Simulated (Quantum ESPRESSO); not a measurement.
# Electric field gradients in CO2

```xyz
6
Lattice="2.6359 -2.3874 0.0000 2.6359 2.3874 0.0000 0.0000 0.0000 6.5872" Properties=species:S:1:pos:R:3 pbc="T T T"
C      0.0000     0.0000     0.0000
C      2.6359     0.0000     3.2936
O      2.6359    -1.4635     5.8747
O      2.6359     1.4635     0.7125
O      2.6359    -0.9239     2.5811
O      2.6359     0.9239     4.0061
```
Geometry: a computed entry of the Materials Project; it was not checked against measured cells. It is CO2 in Cmce; whether this form has been observed was not checked. Stability against distortions was not tested. Forces on the atoms reach 0.11 eV/Å at this level.

Principal values are ordered |Vxx| ≤ |Vyy| ≤ |Vzz|, η = (Vxx − Vyy)/Vzz, and C_Q = eQVzz/h is given by its size. Cores are frozen. Against all-electron runs on small test molecules, this scheme's |Vzz| missed by +9 % on C, −2 to +6 % on O. Static lattice: thermal averaging is not included.

Quadrupole moments taken as inputs (sizes, barn, from the tables of PySCF and pymatgen): ¹⁷O 0.0256.

Task: What do the calculations give at each independent site (field gradients by PBE PAW (JTH datasets; density from pw.x of a modified build of Quantum ESPRESSO, gradients reconstructed from it by a script), 22.5 Ha, k-mesh 6×6×4 through Γ)?

Result: 
| site | site symmetry | Vzz (a.u.) | η_Q | ∣C_Q∣ (MHz) |
|---|---|---|---|---|
| C (atoms 1, 2) | 2/m | -0.516 | 0.01 | – |
| O (atoms 3, 4, 5, 6) | m | 0.717 | 0.03 | 4.31 (¹⁷O) |
